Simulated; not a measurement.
## ZrSi2-type PaGe2

Method: PBE+U (U_eff = 3 eV on Pa 5f), scalar-relativistic; collinear spin; PAW, 420 eV, Γ-centred 6×6×6 mesh, 0.05 eV Gaussian smearing; PAW files: the program's generated set soft_2.

```cif
data_structure
_symmetry_space_group_name_H-M 'Cmcm'
_symmetry_Int_Tables_number 63
_cell_length_a 4.0737
_cell_length_b 16.5204
_cell_length_c 4.0505
_cell_angle_alpha 90.000
_cell_angle_beta 90.000
_cell_angle_gamma 90.000
_cell_volume 272.59
loop_
_atom_site_label
_atom_site_type_symbol
_atom_site_symmetry_multiplicity
_atom_site_Wyckoff_symbol
_atom_site_fract_x
_atom_site_fract_y
_atom_site_fract_z
_atom_site_occupancy
Pa1 Pa 4 c 0.00000 0.39362 0.75000 1
Ge1 Ge 4 c 0.00000 0.05110 0.75000 1
Ge2 Ge 4 c 0.50000 0.25029 0.75000 1
```

The cell came from substitution into a structure type; whether the compound takes it is for experiment to say.

Magnetic state: ferromagnetic, site spin moments Pa 0.90 μB.

The cell above was scaled in volume, and shape and atoms were relaxed at each volume within its symmetry. Energies are counted from the cell above.

```csv
V (Å³/atom),ΔE (meV/atom),P (GPa),largest moment (μB)
21.47,21.6,5.8,0.86
21.81,11.1,4.1,0.87
22.26,2.7,1.9,0.88
22.72,0.0,0.0,0.90
23.17,2.4,-1.7,0.91
23.62,9.5,-3.3,0.92
24.31,28.0,-5.3,0.93
24.99,54.4,-7.0,0.94
```

(1) What do the points give for the equilibrium volume, the bulk modulus and its pressure derivative (third-order Birch–Murnaghan)?

Answer:

(1) V0 = 22.72 Å³/atom, B0 = 91 GPa, B0′ = 4.2.

B0·V0 = 90.8 GPa × 22.72 Å³ = 12.88 eV/atom sets the scale: near the minimum ΔE ≈ ½ B0 V0 x², with x = V/V0 − 1, and a pressure of 0.9 GPa squeezes the volume by about 1 %. At the ends of the curve: x = −5.5 % predicts 19.6 meV/atom and the run gives 21.6; x = +10.0 % predicts 64.2 meV/atom and the run gives 54.4. Compression costs more and expansion less than the parabola says, since the crystal stiffens as it shrinks; B0′ measures that.

Open d and f shells can converge to several self-consistent states; this is the one that the run reached. Scalar-relativistic only: spin–orbit splittings of the heavy atoms' levels are missing. Site moments are of spin, integrated over atomic spheres. Outside insulating oxides and halides a U of this size tends to overlocalise the f electrons and swell the cell by several per cent or more; the magnetism that it makes in a metal isn't a prediction either.

Timing: 8 of the runs behind this (inputs of 6 atoms) took 1.8 to 2.7 min of wall time each (median 2.6 min), on 4 threads (processor not recorded). The program was a development build.
